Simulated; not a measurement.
**Vibrational response of Ti3Ag at 6 GPa**

Theory: DFT PBEsol, scalar-relativistic, plane waves, PAW. Plane waves to 420 eV; Γ-centred k mesh 10×10×10; Fermi-Dirac smearing of 0.15 eV. No spin polarisation. Phonons by linear response, acoustic sum rule imposed.

The cell, relaxed at 6 GPa:
```yaml
crystal:
  lattice:
    - [3.98353, 0.00000, 0.00000]
    - [0.00000, 3.98353, 0.00000]
    - [0.00000, 0.00000, 3.98349]
  atoms:
    - { symbol: Ti, position: [0.00000, 0.50000, 0.50000] }
    - { symbol: Ti, position: [0.50000, 0.00000, 0.50000] }
    - { symbol: Ti, position: [0.50000, 0.50000, 0.00000] }
    - { symbol: Ag, position: [0.00000, 0.00000, 0.00000] }
```

In a metal, frequencies and elastic constants depend on the k mesh and the smearing, soft modes and shear constants most. Other phases may be more stable at this pressure.

Optical modes at Γ; i marks an imaginary frequency:
```tsv
frequency (THz)	degeneracy
5.06	3
5.19	3
8.11	3
```

All 9 optical modes at Γ are real: no displacement of atoms at fixed cell lowers the energy to second order. Strains and modes at other wave vectors aren't tested by this run.

Time and hardware: a run of the PBEsol phonon calculation behind this took 7.6 min of wall time on one thread of Arm Neoverse V1, with a peak memory of 1.7 GiB. Command: `dft run input.yaml --threads 1 --pin off --max-ram 3072MiB --backend cpu --events-out ev --progress --plain --runs-dir out`. The host was shared with other jobs. The program was a development build.
